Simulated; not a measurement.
Au:
```yaml
crystal:
  lattice:
    - [4.41388, 0.00000, 0.00000]
    - [-2.20694, 3.82253, 0.00000]
    - [0.00000, 0.00000, 26.00000]
  atoms:
    - { symbol: Au, position: [0.33333, 0.66667, 0.50000] }
    - { symbol: Au, position: [0.66667, 0.33333, 0.50000] }
```
Free-standing layer in the xy plane with vacuum along z and no interaction between images.

Relaxed with r²SCAN+D4.

### Question
Tabulate the total density of states from DFT-r²SCAN+D4 with PAW potentials.

### Answer
States/eV per cell of 2 atoms, means over 0.25 eV bins, energy of the bin centre from the Fermi level.

```tsv
E (eV)	total
-5.95	0.00
-5.70	0.82
-5.45	1.80
-5.20	5.39
-4.95	0.00
-4.70	7.32
-4.45	6.14
-4.20	1.59
-3.95	4.33
-3.70	4.53
-3.45	5.61
-3.20	2.13
-2.95	1.11
-2.70	2.94
-2.45	6.27
-2.20	11.04
-1.95	5.48
-1.70	5.60
-1.45	7.66
-1.20	3.56
-0.95	1.61
-0.70	1.31
-0.45	1.21
-0.20	0.53
0.05	0.21
0.30	0.80
0.55	0.68
0.80	0.56
1.05	0.50
1.30	0.45
1.55	0.42
1.80	0.38
2.05	0.35
2.30	0.43
2.55	0.74
2.80	0.96
3.05	1.01
3.30	1.12
3.55	0.95
3.80	1.11
4.05	1.23
4.30	1.20
4.55	1.28
4.80	1.43
```

Space group P6/mmm (flat honeycomb-type). The layer was typed in or built on a layer type; whether it exists free-standing was not checked. It is flat by the symmetry kept. The cell was relaxed with r²SCAN+D4 under the symmetry of its start; its stability against distortions is not shown here. The pairwise dispersion correction was not fitted to metals. Spin–orbit coupling is left out wherever it is not named.

Potentials: the later of the program's two PAW sets.
